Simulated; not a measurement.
TaAlB:
```yaml
crystal:
  lattice:
    - [1.65261, -7.27559, 0.00000]
    - [1.65261, 7.27559, 0.00000]
    - [0.00000, 0.00000, 3.08464]
  atoms:
    - { symbol: Al, position: [0.70062, 0.29938, 0.25000] }
    - { symbol: Al, position: [0.29938, 0.70062, 0.75000] }
    - { symbol: B, position: [0.46883, 0.53117, 0.75000] }
    - { symbol: B, position: [0.53117, 0.46883, 0.25000] }
    - { symbol: Ta, position: [0.08864, 0.91136, 0.75000] }
    - { symbol: Ta, position: [0.91136, 0.08864, 0.25000] }
```

Relaxed with PBEsol. Special points in fractions of this cell's reciprocal vectors: Γ (0.000, 0.000, 0.000); Y (-0.500, 0.500, 0.000); C0 (-0.263, 0.737, 0.000); Σ0 (0.263, 0.263, 0.000); Z (0.000, 0.000, 0.500); A0 (0.263, 0.263, 0.500); E0 (-0.263, 0.737, 0.500); T (-0.500, 0.500, 0.500); S (0.000, 0.500, 0.000); R (0.000, 0.500, 0.500).

### Question
List the band energies nearest the Fermi level at these points for DFT-PBEsol with PAW potentials.

### Answer
In eV from the Fermi level; about four levels below and three above (degenerate sets whole), none deeper than 8.9 eV; points with the same levels are listed once.

| k | below | above |
|---|---|---|
| Γ | -3.44 -3.16 -2.72 -2.38 | 0.41 1.64 2.29 |
| Y | -3.43 -2.92 -2.84 -1.55 | 1.29 1.45 2.09 |
| C0 | -4.16 -3.02 -1.70 -0.49 | 0.05 0.73 1.94 |
| Z | -3.12 -3.12 -2.42 -2.42 | 1.18 1.18 1.38 1.38 |
| A0 | -1.56 -1.56 -1.01 -1.01 | 3.36 3.36 3.46 3.46 |
| T | -3.10 -3.10 -2.90 -2.90 | 1.16 1.16 1.34 1.34 |
| S | -4.17 -3.20 -1.61 -0.48 | 0.04 0.73 1.78 |
| R | -1.55 -1.55 -0.96 -0.96 | 3.31 3.31 3.40 3.40 |

Space group Cmcm. The start of the workflow was typed in or built on a structure type; neither database checked (COD, Materials Project) lists it. Its standing as an ambient phase is unchecked. The PBEsol relaxation kept the symmetry of its start; its stability against distortions is not shown here. The run is not spin-polarised. Spin–orbit coupling is left out wherever it is not named.

Potentials: the earlier of the program's two PAW sets. The files were generated under PBE; for other functionals the program regenerates the frozen cores, and for LDA and PBEsol the local potential too.
